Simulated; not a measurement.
Wires are cut from relaxed bulk ScAl (Pm-3m, 19.29 Å³/atom, gap on the mesh 0.00 eV); atoms and period are relaxed, and energies count from that bulk.

Method: DFT PBE, scalar-relativistic, plane waves, PAW.

Cutoff 420 eV, Gaussian smearing of 0.05 eV, energies at zero smearing, symmetry of each start kept, no spin polarisation.

```
                             start atoms k mesh excess energy (eV per host atom) line energy (eV/Å) period (Å) gap on the mesh (eV)
[110] wire, 14 host atoms a period     14  1×1×11                             0.928               2.726       4.763                     0
[110] wire, 24 host atoms a period     24  1×1×11                             0.634               3.262       4.661                     0
```


Cost: 2 runs of about 36 core-minutes in all, on Intel Xeon Platinum 8375C (Ice Lake) (shared hosts).